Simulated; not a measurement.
Relaxed KNbO3 (cubic perovskite):

```yaml
crystal:
  lattice:
    - [4.02662, 0.00000, 0.00000]
    - [0.00000, 4.02662, 0.00000]
    - [0.00000, 0.00000, 4.02662]
  atoms:
    - { symbol: K, position: [0.00000, 0.00000, 0.00000] }
    - { symbol: Nb, position: [0.50000, 0.50000, 0.50000] }
    - { symbol: O, position: [0.00000, 0.50000, 0.50000] }
    - { symbol: O, position: [0.50000, 0.50000, 0.00000] }
    - { symbol: O, position: [0.50000, 0.00000, 0.50000] }
```

In each cell atom 1 (K, nearest neighbour O at 2.847 Å; its periodic images, 4.0 Å or more away, move with it) moves by s·(0.707, 0.707, 0.000) (along Cartesian [110]), the rest being held.

Computed with PBE (plane waves to 420 eV, PAW, scalar-relativistic). k mesh 7×7×7 (Γ-centred), Fermi-Dirac smearing 0.05 eV. Energies are smeared free energies. Stress and pressure are positive under compression. KNbO3 is run without spin polarisation. KNbO3 was relaxed with its symmetry unable to fall. The PAW data are the program's earlier set. This is a high-temperature form of KNbO3. The zero of ΔE is the undisplaced structure.

Task: Give the computed ΔE (meV/cell) and P (GPa) at s (Å) = -0.456, -0.342, 0.114, 0.228, 0.456, 0.570.

Result: 
| s (Å) | ΔE (meV/cell) | P (GPa) |
|---|---|---|
| -0.456 | 443 | 3.17 |
| -0.342 | 233 | 1.71 |
| 0.114 | 24 | 0.18 |
| 0.228 | 98 | 0.74 |
| 0.456 | 443 | 3.17 |
| 0.570 | 757 | 5.22 |

(A displaced cell: forces are minus the slopes of the energy, force constants its curvatures, and phonons follow from these.)
